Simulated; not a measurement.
Which starts lead to the lowest Li₂Rh₃ cell?

All numbers below come from DFT PBE, scalar-relativistic, plane waves, PAW. The screen uses 420 eV, coarse Γ-centred meshes (up to 0.6 Å⁻¹ on the start cell), Gaussian smearing of 0.2 eV, tolerances of 0.08 eV/Å and 0.8 GPa and 16 steps at most, with the symmetry of each start kept. No spin polarisation. Energies are free energies per atom, good to about 0.1 eV/atom between metallic cells, end volumes are rough, and groups of ends are read at 0.1 Å.

The candidates are structure types from databases with the species swapped and random cells on Wyckoff sites, with guessed sizes.

| # | made from | sites | V start (Å³/atom) |
| --- | --- | --- | --- |
| 1 | random sites (I4/mmm) | Li 4c; Rh 4e, 2b | 12.9 |
| 2 | Ti2H3 cell (P4_2/mcm) | Li 4j; Rh 4e, 2b | 10.2 |
| 3 | random sites (P6/mmm) | Li 3f, 1b; Rh 4h, 2c | 15.0 |
| 4 | random sites (R-3m) | Li 6c; Rh 3b, 6c | 12.6 |
| 5 | random sites (P4mm) | Li 2c; Rh 1b, 2c | 13.7 |
| 6 | random sites (P6/mmm) | Li 3f, 1b; Rh 6i | 13.6 |
| 7 | random sites (I-4m2) | Li 4e; Rh 4f, 2c | 13.7 |
| 8 | random sites (Im-3m) | Li 8c; Rh 12e | 14.6 |
| 9 | random sites (P4/mmm) | Li 2h; Rh 1b, 2e | 12.6 |
| 10 | random sites (R-3m) | Li 6c; Rh 9d | 12.2 |
| 11 | random sites (P6/mmm) | Li 2e; Rh 3g | 12.8 |
| 12 | Pr2O3 cell (P321) | Li 2d; Rh 3e | 11.2 |
| 13 | random sites (R32) | Li 3b, 3a; Rh 9e | 15.3 |
| 14 | Nb3Au2 cell (I4/mmm) | Li 4e; Rh 4e, 2a | 12.3 |
| 15 | Sc2Se3 cell (Immm) | Li 4j; Rh 2c, 4i | 12.8 |
| 16 | random sites (Cmmm) | Li 2a, 2b; Rh 4k, 2c | 13.0 |
| 17 | random sites (Pmmm) | Li 1h, 1a; Rh 2s, 1e | 12.2 |
| 18 | random sites (P4/mbm) | Li 2b, 2a; Rh 4g, 2d | 14.6 |
| 19 | random sites (Fd-3m) | Li 16c; Rh 16d, 8a | 12.5 |
| 20 | random sites (P-3m1) | Li 2c; Rh 2d, 1b | 13.3 |
| 21 | In2Au3 cell (P-3m1) | Li 2d; Rh 2d, 1a | 12.0 |
| 22 | random sites (Pm-3m) | Li 1b, 1a; Rh 3c | 15.2 |
| 23 | Ti2Pd3 cell (Cmcm) | Li 8g; Rh 4c, 8g | 13.3 |
| 24 | random sites (I4_1/amd) | Li 8c; Rh 8d, 4b | 15.0 |
| 25 | Mg3As2 cell (Pn-3m) | Li 4b; Rh 6d | 14.5 |
| 26 | random sites (R-3m) | Li 6c; Rh 6c, 3a | 12.6 |
| 27 | random sites (Cmmm) | Li 4e; Rh 4j, 2b | 15.2 |
| 28 | Tl2F3 cell (Pm-3m) | Li 1b, 1a; Rh 3d | 12.7 |

Question: What does the screen give?

Answer: The lowest end has space group I4/mmm (No. 139) and 14.5 Å³/atom; only candidate 14 reaches it. The lowest start before relaxing, candidate 23, ends close behind. 2 other ends lie within 0.1 eV/atom of it, so the top isn't resolved yet.

```
 #  E start (eV/atom)  E end (eV/atom)  end group  V end (Å³/atom)       finished  same end as
14               0.22             0.00     I4/mmm             14.5            yes            -
23               0.09             0.02       Cmcm             13.6            yes            -
 4               0.88             0.02       R-3m             12.8            yes            -
12              17.80             0.11      P-62m             15.7            yes            -
15               0.92             0.12       Immm             14.0            yes            -
21               0.84             0.24      P-3m1             16.8            yes            -
20               2.27             0.28      P-3m1             15.1  stopped early            -
10               0.93             0.29       R-3m             13.2            yes            -
16               1.68             0.42     P4/mmm             13.3            yes            -
26               1.14             0.43       R-3m             16.4            yes            -
 6               0.75             0.46     P6/mmm             17.1            yes            -
 2               2.05             0.46   P4_2/mcm             14.9            yes            -
17               1.02             0.52       Pmmm             15.0            yes            -
 8               1.66             0.53      Im-3m             14.2            yes            -
27               0.91             0.55       Cmmm             16.0            yes            -
 5               1.03             0.56       P4mm             16.6            yes            -
 1               0.86             0.62     I4/mmm             15.1            yes            -
 7               1.39             0.62     I4/mmm             15.1            yes            1
11               7.40             0.67     P6/mmm             25.3            yes            -
28               0.77             0.70      Pm-3m             14.3            yes            -
22               0.72             0.70      Pm-3m             14.3            yes           28
13               1.02             0.70      Pm-3m             14.3            yes           28
24               2.30             0.73   I4_1/amd             20.9            yes            -
 9               8.77             0.88     P4/mmm             26.9            yes            -
25               1.02             0.95      Pn-3m             16.4            yes            -
18               1.58             1.01     P4/mmm             21.8            yes            -
 3               6.68             1.50     P6/mmm             36.9            yes            -
19               1.68             1.52      Fd-3m             15.4            yes            -
```

Energies count from the lowest end; groups are read at 0.1 Å. Cells stopped early, at the step cap or the time limit, are upper bounds. Ends are matched loosely, so a merged end can be a slightly distorted copy, and ends listed apart can be strained forms of one structure.

The runs shown took about 22 CPU minutes on Arm Neoverse V1, a shared host. Some structure types and database cells were kept out of the candidates from the start, so a known form may be missing.
